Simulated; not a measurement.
The relaxed structure here is a generated cell of Nb: the first start was made by placing the elements on the sites of a structure type, and the end was not matched to a known phase here, so it may be hypothetical. Known forms of Nb include space group No. 229.

A relaxed structure of Nb. Space group Pnnm (No. 58). These are PBEsol (plane waves to 420 eV, PAW, scalar-relativistic) values and carry that method's errors.

```xyz
6
Lattice="2.7472 0.0000 0.0000 0.0000 8.2226 0.0000 0.0000 0.0000 4.6851" Properties=species:S:1:pos:R:3 pbc="T T T"
Nb     2.1461     2.7474     2.3425
Nb     1.9748     6.8587     0.0000
Nb     1.3736     4.1113     0.0000
Nb     0.0000     0.0000     2.3425
Nb     0.6011     5.4751     2.3425
Nb     0.7725     1.3638     0.0000
```

| Quantity | Result |
|---|---|
| Volume per atom | 17.64 Å³ |
| Density | 8.75 g/cm³ |
| Band gap | no gap (metallic) |
| Density of states at the Fermi level | about 1.0 states/eV/atom (0.05 eV Fermi–Dirac broadening, 17×6×10 k-mesh) |
| Shortest distances | Nb–Nb 2.75 Å |
| k-mesh | 17×6×10 |

Band energies at high-symmetry points (eV from the Fermi level; labels of this space group; no spin-orbit coupling), from −5 eV up to 2.2 eV:

```tsv
point	energies
Γ	-3.91 -3.57 -3.45 -2.73 -2.08 -2.04 -1.36 -1.03 -1.03 -1.02 -1.01 -0.99 -0.90 -0.66 -0.44 0.67 0.82 2.17
X	-3.66 -3.66 -3.47 -3.47 -3.04 -3.04 -2.00 -2.00 -1.55 -1.55 -1.36 -1.36 -0.64 -0.64 -0.11 -0.11
S	-3.76 -3.76 -3.46 -3.46 -2.50 -2.50 -2.50 -2.50 -2.05 -2.05 -1.33 -1.33 -0.04 -0.04 0.11 0.11
Y	-3.17 -3.17 -2.48 -2.48 -1.90 -1.90 -1.62 -1.62 -0.88 -0.88 -0.35 -0.35 -0.06 -0.06 0.68 0.68 1.47 1.47
Z	-4.11 -4.11 -3.61 -3.61 -3.41 -3.41 -1.72 -1.72 -1.65 -1.65 -1.18 -1.18 -0.32 -0.32 0.38 0.38 0.49 0.49
U	-3.92 -3.92 -2.64 -2.64 -2.40 -2.40 -2.08 -2.08 -2.00 -2.00 -1.15 -1.15 -0.23 -0.23 0.51 0.51 1.16 1.16 1.23 1.23
R	-3.43 -3.43 -3.38 -3.38 -2.84 -2.84 -1.99 -1.99 -1.33 -1.33 -0.97 -0.97 -0.65 -0.65 0.36 0.36 1.61 1.61 1.77 1.77
T	-3.87 -3.87 -3.54 -3.54 -3.45 -3.45 -1.79 -1.79 -1.45 -1.45 -1.24 -1.24 -0.95 -0.95 -0.69 -0.69 1.99 1.99
```

No spin polarisation in the result.

The run could not lose the symmetry of its start, so the end can be a saddle point.

It was reached from a disturbed copy of a Pmmn (No. 59) cell, against which it lies -0.01 eV/atom.
